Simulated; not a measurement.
Ag:
```
CELL_PARAMETERS angstrom
      2.80650     0.00000     0.00000
     -1.40325     2.43050     0.00000
      0.00000     0.00000    31.00000
ATOMIC_POSITIONS crystal
  Ag 0.33333 0.66667 0.46048
  Ag 0.66667 0.33333 0.53952
```
Free-standing layer in the xy plane with vacuum along z and no interaction between images.

In-plane strain on the r²SCAN+D4-relaxed layer, atoms relaxed; the unnamed program at the r²SCAN+D4 level (PAW). Strained cells hold the same two atoms, so buckling with a longer period under compression is not allowed, and strain along x alone lowers the symmetry to C2/m; words on stability below refer to the unstrained layer.

```
strain x / y (%)  ΔE (meV/atom)  tension xx (N/m)  tension yy (N/m)  thickness (Å)  work function (eV)
----------------  -------------  ----------------  ----------------  -------------  ------------------
-4 / -4                    53.2             -7.00             -7.00           2.58                4.59
-2 / -2                    12.4             -3.11             -3.11           2.50                4.65
-1 / 0                      1.1             -1.01             -0.41           2.46                4.64
0 / 0                       0.0              0.00              0.00           2.45                4.64
1 / 0                       0.9              0.86              0.37           2.44                4.63
2 / 2                      10.2              2.24              2.24           2.40                4.60
4 / 4                      37.5              3.90              3.90           2.35                4.55
```

Space group P-3m1 for the unstrained layer (two close-packed atomic planes, the atoms of one over hollows of the other). The layer was typed in or built on a layer type; whether it exists free-standing was not checked. The r²SCAN+D4 relaxation kept the symmetry of its start; whether a distortion lowers the energy is not shown. The run is not spin-polarised. The work functions come from a 24×24 k-mesh with 0.1 eV Gaussian smearing. For the unstrained layer, the Fermi level lies 4.64 eV below the vacuum level on that mesh but 4.55 eV below it in the density of states on a 42×42 mesh, so the column's small changes with strain are not resolved. The pairwise dispersion correction was not fitted to metals.

Potentials: the later of the program's two PAW sets.
